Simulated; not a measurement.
SiGe (P-6m2), relaxed and computed with several functionals (plane waves, PAW).

```tsv
functional	a (Å)	c (Å)	V (Å³/atom)	ΔH_f (eV/atom)	B₀ by P(V) fit (GPa)
PBE	3.596	3.280	18.36	0.42	66.2
r²SCAN	(withheld)	(withheld)	(withheld)	(withheld)	(withheld)
PBEsol	3.556	3.230	17.69	0.35	72.8
```

Q: Fill in the missing entries.

A: 
- r²SCAN, a (Å): 3.615
- r²SCAN, c (Å): 3.194
- r²SCAN, V (Å³/atom): 18.07
- r²SCAN, ΔH_f (eV/atom): 0.56
- r²SCAN, B₀ by P(V) fit (GPa): 75.2

Constructed cells (a structure type filled with these elements, in neither database checked): SiGe, P-6m2 (Ge on 1a, Si on 1f). All cells were relaxed under the symmetry of their starts (and spin orders); stability against distortions was not tested throughout. Scalar-relativistic: spin–orbit coupling is off unless named, which matters more the heavier the elements.

Potentials: the earlier of the program's two PAW sets. The files were generated under PBE; for other functionals the program regenerates the frozen cores, and for LDA and PBEsol the local potential too.

The program is a plane-wave DFT code.

Formation energies count from the lowest solids of the elements computed at the same level, not from gases.
